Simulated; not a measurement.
GaAs (zinc blende), relaxed with PBE (plane waves, PAW): a = b = c = 5.7447 Å, α = β = γ = 90.00°.

- gap (eV): 0.16
- B₀ by P(V) fit (GPa): 60.2
- electron conductivity mass (mₑ): 0.010

**Question.** The same phase is relaxed and computed with r²SCAN in the same code. What are the cell and these values now?

**Answer.** a = 5.665 Å, b = 5.665 Å, c = 5.665 Å, α = 90.00°, β = 90.00°, γ = 90.00°.

* **gap (eV)**: 0.97
* **B₀ by P(V) fit (GPa)**: 72.3
* **electron conductivity mass (mₑ)**: 0.052

All cells were relaxed under the symmetry of their starts (and spin orders); stability against distortions was not tested throughout. Spin–orbit coupling is left out wherever it is not named.

Potentials: the earlier of the program's two PAW sets. The files were generated under PBE; for other functionals the program regenerates the frozen cores, and for LDA and PBEsol the local potential too.

The program is a plane-wave DFT code.
